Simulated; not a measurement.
Phonons of ZnO in the 4H stacking (a hypothetical polytype here, not the wurtzite ground state), relaxed, by density-functional perturbation theory (low response-accuracy setting, no LO–TO term) at Γ and zone-boundary points with q components 0 or ½ of the primitive reciprocal vectors. Method: PBE (plane waves to 420 eV, PAW, scalar-relativistic). Γ-centred k-mesh 10×10×4, Fermi–Dirac smearing 0.05 eV. The values are rounded to 5 cm⁻¹; in metals and narrow-gap cells they move by 10 % and more with mesh and smearing.

```
ZnO
1.0
    3.27175     0.00000     0.00000
   -1.63587     2.83342     0.00000
    0.00000     0.00000    10.62953
Zn O
4 4
Direct
  0.00000   0.00000   0.00072
  0.00000   0.00000   0.50072
  0.66667   0.33333   0.75051
  0.33333   0.66667   0.25051
  0.00000   0.00000   0.81208
  0.00000   0.00000   0.31208
  0.66667   0.33333   0.56232
  0.33333   0.66667   0.06232
```

Space group P6₃mc (No. 186), AFLOW prototype AB_hP8_186_ab_ab (B5, as in SiC).

```json
[
 {"q": "Γ", "wavenumbers (cm⁻¹; i marks imaginary)": "0 (×3), 65 (×2), 70 (×2), 90 (×2), 175 (×2), 245, 350, 360 (×2), 375 (×2), 380 (×2), 395 (×2), 515 (×2), 520"},
 {"q": "M (½, 0, 0)", "wavenumbers (cm⁻¹; i marks imaginary)": "85, 95, 105, 110 (×2), 125, 140, 150, 230 (×2), 250 (×2), 395 (×2), 420 (×3), 440, 445, 450, 500, 505, 510, 515"},
 {"q": "A (0, 0, ½)", "wavenumbers (cm⁻¹; i marks imaginary)": "40 (×4), 85 (×4), 95 (×2), 230 (×2), 365 (×4), 390 (×4), 515 (×2), 520 (×2)"},
 {"q": "L (½, 0, ½)", "wavenumbers (cm⁻¹; i marks imaginary)": "95 (×2), 110 (×2), 120 (×2), 135 (×2), 240 (×2), 245 (×2), 405 (×2), 410 (×2), 435 (×2), 445 (×2), 505 (×2), 510 (×2)"}
]
```

No instability shows at these points (nothing beyond 15i cm⁻¹, the threshold used here). Other wavevectors were not sampled, so this does not prove stability.

No spin polarisation in the result.

The first start was generated by placing the elements on the sites of a structure type. Ordinary ZnO is wurtzite, which has the same space group, P6₃mc (No. 186), but a different stacking and half as many atoms in its cell.
